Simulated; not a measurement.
Relaxed CaTiO₃ (cubic perovskite):

```
CELL_PARAMETERS angstrom
      7.68283     0.00000     0.00000
      3.84142     3.84142     0.00000
      0.00000     0.00000     3.84142
ATOMIC_POSITIONS crystal
  Ca 0.00000 0.00000 0.00000
  Ca 0.50000 0.00000 0.00000
  Ti 0.00000 0.50000 0.50000
  Ti 0.50000 0.50000 0.50000
  O  0.75000 0.50000 0.50000
  O  0.25000 0.50000 0.50000
  O  0.00000 0.50000 0.00000
  O  0.50000 0.50000 0.00000
  O  0.25000 0.00000 0.50000
  O  0.75000 0.00000 0.50000
```

A phonon eigenvector at M = (0.5, 0.5, 0.0) is frozen into this cell: atom i moves by Q times the vector below, so Q is the largest atomic displacement, in Å. The cell is held. (q is in reciprocal vectors of the primitive cell; the cell shown is doubled to hold the pattern.)

```csv
atom,x,y,z
O5,1.000,0.000,0.000
O6,-1.000,0.000,0.000
O9,0.000,-1.000,0.000
O10,0.000,1.000,0.000
```

Atoms not listed stay in place.

Calculation: PBEsol (plane waves to 420 eV, PAW, scalar-relativistic). k mesh 9×9×9 (Γ-centred), Fermi-Dirac smearing 0.05 eV. Energies are smeared free energies. CaTiO3 is run without spin polarisation. CaTiO3 was relaxed with its symmetry unable to fall. The PAW data are the program's earlier set. This is a high-temperature form of CaTiO3. The zero of ΔE is the undisplaced structure.

```tsv
Q (Å)	ΔE (meV/cell)
-0.100	416
-0.067	178
-0.033	43
0.000	0
0.033	43
0.067	178
0.100	416
```

Task: Which DFPT wavenumber at M = (0.5, 0.5, 0.0) belongs to this mode?
(A) 853 cm⁻¹
(B) 127 cm⁻¹
(C) 438 cm⁻¹
(D) 574 cm⁻¹

Result: D, 574 cm⁻¹. The curvature of the scan gives 574 cm⁻¹

(For displaced atoms, the force is minus the slope of the energy, and its curvature is a force constant, which sets phonon frequencies.)
